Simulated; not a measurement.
All numbers below come from DFT PBE, scalar-relativistic, plane waves, PAW. All cells share a 420 eV cutoff and Γ-centred k meshes spaced at most 0.3 Å⁻¹ (0.19 for metals, 2π included).

All energies are static (0 K, no zero-point motion). Larger cells and other orderings weren't all tried, so the list isn't exhaustive. The k mesh leaves about 4 meV/atom of noise in metals. Spin–orbit coupling is left out. No run is spin-polarised.

**Question.** Which is lower for Cs₃Sb, the anti-AlF3 or the anti-BiF3 (D0_3) structure, and by how much?

**Answer.** The anti-BiF3 (D0_3) structure, by 77 meV/atom. It takes 50.9 Å³/atom against 80.5.

**Question.** Which is lower for Cs₃Sb, the Cu3Au (L1_2) or the anti-AlF3 structure, and by how much?

**Answer.** The anti-AlF3 structure, by 62 meV/atom. It takes 80.5 Å³/atom against 53.3.

**Question.** Which is lower for Cs₃Sb, the anti-BiF3 (D0_3) or the Cu3Au (L1_2) structure, and by how much?

**Answer.** The anti-BiF3 (D0_3) structure, by 139 meV/atom. It takes 50.9 Å³/atom against 53.3.

Run times: 7 of the runs behind this (PBE cell relaxation; inputs of 2 to 8 atoms) took 15 s to 23 min of wall time each (median 95 s), on one thread of various Arm Neoverse and Intel Xeon processors. The hosts were shared with other jobs. The program was a development build.
